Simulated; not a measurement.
Input:

Input:
```yaml
crystal:
  lattice:
    - [0.0, 3.1819975072, 3.1819975072]
    - [3.1819975072, 0.0, 3.1819975072]
    - [3.1819975072, 3.1819975072, 0.0]
  atoms:
    - { symbol: Mg, position: [0.25, 0.25, 0.25] }
    - { symbol: Mg, position: [0.75, 0.75, 0.75] }
    - { symbol: Si, position: [0.0, 0.0, 0.0] }
kpoints:
  mp_grid: { grid: [8, 8, 8] }
  band_path:
    path:
      - [[0.0, 0.0, 0.0], [0.5, 0.0, 0.5], [0.625, 0.25, 0.625]]  # Γ-X-U
      - [[0.375, 0.375, 0.75], [0.0, 0.0, 0.0], [0.5, 0.5, 0.5], [0.5, 0.25, 0.75], [0.5, 0.0, 0.5]]  # K-Γ-L-W-X
      - [VBM, CBM]
    npoints: 18
basis: { xc_grid: 2 }
hamiltonian:
  xc: pbe
  pseudopotentials: { paw: { folder: ./paw }, kind: paw }
scf:
  n_extra_bands: 8
  convergence: { dr2_threshold: 0.0000000001 }
  occupations: { method: fixed }
checkpoint: { write: static.run }
output:
  forces: true
  stress: true
  eigenvalues: true
  cutoff_correction: 700 eV
  dos:
    e_range: [-15.0, 12.0]
    de: 0.05
    nscf_kmesh: { grid: [11, 11, 11] }
    projected: { site_lists: { cell: [Mg, Si] } }
```

Output (shortened):

```
Pseudopotential: Mg, paw, valence charge 10
Pseudopotential: Si, paw, valence charge 4
Functional definition: PBE
Crystal: 3 atoms, lattice volume = 64.436 Å³
Basis set: ecut = 420 eV, 1243 PW (Γ), exchange–correlation on 64×64×64 points (8 copies of the dense FFT grid, shifted against one another)
Bands: 20, of which v1, the nominal top of the filled ones, is band 12 counted from 1 (11 counted from 0)
Symmetry: 48 space group operations
Space group: Fm-3m (ITA 225), of the structure as read, at distance tolerance 4.0e-5 Å
k-points: 29 of 512
SCF iter   1: F=—  HF=-4484.168648 eV  |F-HF|=—  |Δ(HF+E_count)|=         —  Δρ=2.88e-2  dr2=1.14e0  ethr=3.10e-3  ⟨swp⟩=4.8  Hψ=2502  notcnv=0  defer=158
preconditioner: auto → none
SCF iter   2: F=—  HF=-4483.884046 eV  |F-HF|=—  |Δ(HF+E_count)|=   2.85e-1  Δρ=1.06e-2  dr2=6.31e-2  ethr=3.10e-3  ⟨swp⟩=2.4  Hψ=967  notcnv=0  defer=161
SCF iter   3: F=—  HF=-4483.887850 eV  |F-HF|=—  |Δ(HF+E_count)|=   3.80e-3  Δρ=4.82e-3  dr2=1.38e-2  ethr=2.63e-4  ⟨swp⟩=2.0  Hψ=566  notcnv=0  defer=167
SCF iter   4: F=—  HF=-4483.890570 eV  |F-HF|=—  |Δ(HF+E_count)|=   2.72e-3  Δρ=2.06e-4  dr2=2.48e-5  ethr=5.76e-5  ⟨swp⟩=2.0  Hψ=654  notcnv=0  defer=167
SCF iter   5: F=—  HF=-4483.890585 eV  |F-HF|=—  |Δ(HF+E_count)|=   1.47e-5  Δρ=5.83e-5  dr2=9.41e-7  ethr=1.03e-7  ⟨swp⟩=2.7  Hψ=827  notcnv=0  defer=149
SCF iter   6: F=—  HF=-4483.890585 eV  |F-HF|=—  |Δ(HF+E_count)|=   1.22e-7  Δρ=6.26e-6  dr2=5.92e-8  ethr=3.92e-9  ⟨swp⟩=2.0  Hψ=696  notcnv=0  defer=81
SCF iter   7: F=—  HF=-4483.890585 eV  |F-HF|=—  |Δ(HF+E_count)|=   2.10e-8  Δρ=4.72e-7  dr2=1.06e-10  ethr=2.47e-10  ⟨swp⟩=2.0  Hψ=610  notcnv=0  defer=81
SCF iter   8: F=-4483.890585 eV  HF=-4483.890585 eV  |F-HF|=3.64e-12  |Δ(HF+E_count)|=  7.37e-11  Δρ=8.44e-8  dr2=3.49e-12  ethr=1.00e-12  ⟨swp⟩=10.4  Hψ=3092  notcnv=0
SCF 1 converged in 8 iterations: F = -4483.890585 eV  dr2 = 3.49e-12
NSCF: frozen V_eff on 16 k-points
NSCF: frozen V_eff on 16 k-points
NSCF: frozen V_eff on 16 k-points
NSCF: frozen V_eff on 9 k-points
NSCF: frozen V_eff on 5 k-points
NSCF: frozen V_eff on 11 k-points
NSCF: frozen V_eff on 9 k-points
NSCF: frozen V_eff on 5 k-points
NSCF: frozen V_eff on 11 k-points
NSCF: frozen V_eff on 6 k-points
NSCF: frozen V_eff on 4 k-points
NSCF: frozen V_eff on 2 k-points
NSCF: frozen V_eff on 5 k-points
NSCF: frozen V_eff on 2 k-points
NSCF: frozen V_eff on 6 k-points
NSCF: frozen V_eff on 4 k-points
NSCF: frozen V_eff on 2 k-points
NSCF: frozen V_eff on 6 k-points
NSCF: frozen V_eff on 4 k-points
NSCF: frozen V_eff on 2 k-points
NSCF: frozen V_eff on 5 k-points
NSCF: frozen V_eff on 2 k-points
NSCF: frozen V_eff on 5 k-points
NSCF: frozen V_eff on 2 k-points
NSCF: frozen V_eff on 4 k-points
NSCF: frozen V_eff on 3 k-points
NSCF: frozen V_eff on 5 k-points
NSCF: frozen V_eff on 129 k-points
NSCF: frozen V_eff on 56 k-points
SCF converged after 8 iterations
Free energy (F): -4483.890585 eV
Harris-Foulkes:  -4483.890585 eV  (|F-HF|=3.64e-12)
Internal energy: -4483.890585 eV  (E = F + TS)
E sigma→0 (E₀):  -4483.890585 eV
Estimated correction to a cutoff of 700 eV: -0.001214 eV
Fermi energy:    5.798062 eV
--- Per-component energies (eV) ---
  E_band       = -706.073604
  E_kinetic    = 179.370718
  E_local      = -3588.924420  (includes V_loc(G=0)·N_el)
  E_nonlocal   = 413.098283
  E_hartree    = 1247.528871
  E_xc         = -108.881936
  E_vxc        = -115.403513  (∫ρ·V_xc dr)
  E_paw        = -1113.952073  (= ΣΔE_a)
  E_vpaw       = -89.272057  (= ΣTr[D̂ρ^β])
  E_aug_tail   = -0.000282  (compensation charges beyond the density's cutoff)
  E_ewald      = -1512.129746
  E_smearing   =  0.000000  (= −TS)
  E_closure    = 0.000000  (closes the sum)
  Σ components = -4483.890585   (vs F -4483.890585, Δ=0.00e0)
  [band-id]    e_kinetic+e_local+e_nonlocal+2·e_hartree+e_vxc+e_vpaw+e_augmentation_tail = -706.073528   (vs E_band -706.073604, Δ=7.66e-5)
--- Forces (eV/Å), atoms counted from 1 ---
  atom   1  Mg     0.00000000     0.00000000     0.00000000
  atom   2  Mg     0.00000000     0.00000000     0.00000000
  atom   3  Si     0.00000000     0.00000000     0.00000000
  max |Σ_I F_I| component: 6.48e-17 eV/Å
--- Stress (GPa, compression-positive) ---
        0.003480       0.000000       0.000000
        0.000000       0.003480       0.000000
        0.000000       0.000000       0.003480
  P = ⅓ Tr σ = 0.0035 GPa (0.035 kbar)
--- Band table (eV; the first three rows and the last of 29) ---
  k-point 0: bands = ["-70.1173", "-70.1143", "-36.8770", "-36.8770", "-36.8770", "-36.8628", "-36.8628", "-36.8628", "-3.2839", "5.7981", "5.7981", "5.7981", "7.6381", "8.3659", "8.3659", "8.3659", "11.4392", "11.4392", "12.2187", "13.0827"]
  k-point 1: bands = ["-70.1172", "-70.1144", "-36.8765", "-36.8765", "-36.8765", "-36.8635", "-36.8634", "-36.8634", "-3.1441", "4.6529", "5.6448", "5.6448", "7.8228", "8.6372", "8.6372", "9.0685", "10.8475", "10.8475", "12.5215", "13.1154"]
  k-point 2: bands = ["-70.1168", "-70.1147", "-36.8751", "-36.8750", "-36.8750", "-36.8652", "-36.8650", "-36.8650", "-2.7465", "3.0242", "5.3707", "5.3707", "7.4410", "8.8150", "8.8150", "10.6009", "10.8325", "10.8325", "11.9605", "14.9861"]
  k-point 28: bands = ["-70.1158", "-70.1158", "-36.8798", "-36.8796", "-36.8701", "-36.8701", "-36.8607", "-36.8606", "-1.2662", "2.2204", "2.2204", "3.1661", "8.4668", "9.3505", "9.3505", "9.6907", "14.2076", "14.2076", "14.2321", "16.1839"]
```

Cost: around 24 core-seconds (rough) on shared cores.

The cell was relaxed with PBE under the symmetry of its start.

Potentials: the earlier of the program's two PAW sets.

The program is a plane-wave DFT code.
